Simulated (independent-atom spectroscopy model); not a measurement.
Calculated: angle-resolved photoelectron peak ratio of a uniform film on a substrate, with effective attenuation lengths from TPP-2M inelastic mean free paths (nominal band gaps) corrected for elastic scattering by the single-scattering albedo, Dirac-Hartree-Slater cross sections, magic-angle geometry in the dipole approximation. Angles are from the surface normal. Film ZnO (5.06 g/cm³) on Si (2.33 g/cm³), photon energy 1253.6 eV, peaks Zn 2p3/2 (film) and Si 2s (substrate).

Attenuation lengths: 0.572 nm for the film peak in the film, 1.86 nm for the substrate peak in the film and 2.33 nm in the substrate.

Question: The model is R = R∞·[1 − exp(−d/(L_f cos θ))]/exp(−d/(L_s cos θ)), with L_f and L_s the lengths of the film and substrate peaks in the film, and R∞ = 3.855 the ratio of the two bulk signals. How thick is the film?

```tsv
emission angle (°)	film/substrate ratio
0	2.78
10	2.82
20	2.94
30	3.16
40	3.53
45	3.79
50	4.12
55	4.56
```

Answer: d = 0.47 nm. At normal emission 1 − exp(−d/L_f) = 0.560 and exp(−d/L_s) = 0.777, which gives R ≈ 2.78.
